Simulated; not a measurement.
From a trial cell to the properties of PtS-type ThAs

The computed numbers are results of LDA, scalar-relativistic (no spin polarisation) in a plane-wave PAW code at 420 eV, 8×8×4 k-mesh, Gaussian smearing of 0.05 eV. The datasets are the program's generated set soft_2.

This is a trial structure; measured cells of the compound in the Crystallography Open Database are in space group Fm-3m (rock salt).

Starting cell:

```cif
data_structure
_symmetry_space_group_name_H-M 'P 1'
_symmetry_Int_Tables_number 1
_cell_length_a 5.1814
_cell_length_b 5.1814
_cell_length_c 6.4509
_cell_angle_alpha 90.000
_cell_angle_beta 90.000
_cell_angle_gamma 90.000
_cell_volume 173.19
loop_
_atom_site_label
_atom_site_type_symbol
_atom_site_fract_x
_atom_site_fract_y
_atom_site_fract_z
_atom_site_occupancy
Th1 Th 0.00000 0.50000 0.00000 1
Th2 Th 0.50000 0.00000 0.50000 1
As1 As 0.00000 0.00000 0.25000 1
As2 As 0.00000 0.00000 0.75000 1
```

The first steps of the search for zero pressure:

| run | level | k-mesh | kind | V (Å³/atom) | P (GPa) | gap on the mesh (eV) |
| --- | --- | --- | --- | --- | --- | --- |
| 1 | LDA | 4×4×4 | fixed cell | 43.30 | -8.9 | metal |
| 2 | LDA | 4×4×4 | shape and atoms relaxed, volume fixed | 43.30 | -9.4 | metal |

(1) At which volume does LDA reach zero pressure?

Answer:

(1) 33.44 Å³/atom, about 22.8 % under the start.

The steps that followed:

| run | level | k-mesh | kind | V (Å³/atom) | P (GPa) | E − E(final) (meV/atom) | gap on the mesh (eV) |
| --- | --- | --- | --- | --- | --- | --- | --- |
| 3 | LDA | 4×4×4 | shape and atoms relaxed, volume fixed | 41.13 | -8.3 | – | metal |
| 4 | LDA | 4×4×4 | shape and atoms relaxed, volume fixed | 39.08 | -6.7 | – | metal |
| 5 | LDA | 4×4×4 | shape and atoms relaxed, volume fixed | 37.12 | -4.8 | – | metal |
| 6 | LDA | 4×4×4 | shape and atoms relaxed, volume fixed | 35.27 | -2.2 | – | metal |
| 7 | LDA | 4×4×4 | shape and atoms relaxed, volume fixed | 34.03 | -0.4 | – | metal |
| 8 | LDA | 4×4×4 | shape and atoms relaxed, volume fixed | 33.80 | 0.1 | – | metal |
| 9 | LDA | 8×8×4 | shape and atoms relaxed, volume fixed | 33.80 | -0.4 | 0.7 | metal |
| 10 | LDA | 8×8×4 | shape and atoms relaxed, volume fixed | 33.66 | -0.3 | 0.2 | metal |
| 11 | LDA | 8×8×4 | shape and atoms relaxed, volume fixed | 32.99 | 0.7 | 0.9 | metal |
| 12 | LDA | 8×8×4 | shape and atoms relaxed, volume fixed | 33.44 | 0.0 | 0.0 | metal |

The cell is relaxed to zero pressure at this level.

The final structure (symmetry read at 0.01 Å). The structure is tetragonal, space group P4_2/mmc (No. 131). Conventional cell: a = 4.176 Å, b = 4.176 Å, c = 7.669 Å, α = 90.00°, β = 90.00°, γ = 90.00°. Th (site symmetry mmm) is surrounded by 4 As at 2.83 Å. As (site symmetry -4m2) has 4 Th at 2.83 Å as nearest neighbours. (Neighbours are counted to 15 % beyond the shortest distance.)

- At the final geometry the gap, band path included, is zero (metallic).
- The equation of state gives B0 = 54 GPa.
- Against the elements' standard states, run alike and uncorrected, the formation energy is -0.40 eV/atom.
- The runs in the table took roughly 10 core-minutes.

**Why it comes out so.**

A formal count (Th⁴⁺, As³⁻) leaves 1 electron a formula unit beyond the anions' closed shells. It goes into the bands above the anion p states, which fits the metal found.

No spin–orbit coupling, a notable omission for heavy elements. A displaced or strained copy of the relaxed cell lay 2.1 meV/atom lower, so the structure isn't a true minimum at this level, unless the mesh, which matters in a metal, makes it so.
